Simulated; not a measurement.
One crystal and one scan (frozen-phonon scan) at two levels, PBEsol (plane waves to 420 eV, PAW, scalar-relativistic) and PBE (plane waves to 420 eV, PAW, scalar-relativistic), each from its own relaxed cell and on its own mesh. The cell shown is that of PBEsol.

Relaxed YN (rock salt):

```xyz
4
Lattice="0.0000 4.8561 4.8561 2.4281 2.4281 4.8561 2.4281 2.4281 0.0000" Properties=species:S:1:pos:R:3 pbc="T T T"
Y      2.4281     7.2842     7.2842
Y      2.4281     4.8561     4.8561
N      0.0000     0.0000     0.0000
N      2.4281     4.8561     7.2842
```

A phonon eigenvector at X = (0.5, 0.5, 0.0) is frozen into this cell: atom i moves by Q times the vector below, so Q is the largest atomic displacement, in Å. The cell is held. (q is in reciprocal vectors of the primitive cell; the cell shown is doubled to hold the pattern.)

```
atom      x      y       z
----  -----  -----  ------
Y1    0.000  0.000   0.088
Y2    0.000  0.000  -0.088
N3    0.000  0.000   1.000
N4    0.000  0.000  -1.000
```

The relaxation of YN began in Pnma and ended in this group. YN is run without spin polarisation. YN was relaxed with its symmetry unable to fall. Percentages come from the unrounded values. Both scans cover Q from -0.180 to 0.180 Å.

Results of PBEsol:

```
Quantity                                                                                                                                          Result
----------------------------------------------------------------------------------------  --------------------------------------------------------------
Lattice constant a (Å)                                                                                                                             4.856
Energy at Q = 0.180 Å (meV/cell)                                                                                                                     349
Harmonic wavenumber from the curvature (finite differences) (cm⁻¹ (negative: imaginary))                                                             443
Space group of the distorted cell                                                                                   P4/nmm (No. 129), lowered from Fm-3m
Symmetry of the curve                                                                                                      even: the same for both signs
Shape of the curve                                                                        a single well with its minimum at or next to zero displacement
```

Problem. What does PBE give for the same quantities?

Solution. 
```tsv
quantity	PBE	PBEsol − PBE
Lattice constant a (Å)	4.906	-0.050 (-1.0 %)
Energy at Q = 0.180 Å (meV/cell)	342	+7 (+2.0 %)
Harmonic wavenumber from the curvature (finite differences) (cm⁻¹ (negative: imaginary))	437	+6 (+1.3 %)
```

PBEsol gives the higher value for: energy at Q = 0.180 Å. PBEsol gives the lower value for: lattice constant a. They agree on: harmonic wavenumber from the curvature (within 1.5 %). Both give the same space group of the distorted cell: P4/nmm (No. 129), lowered from Fm-3m.

(A displaced cell: forces are minus the slopes of the energy, force constants its curvatures, and phonons follow from these.)
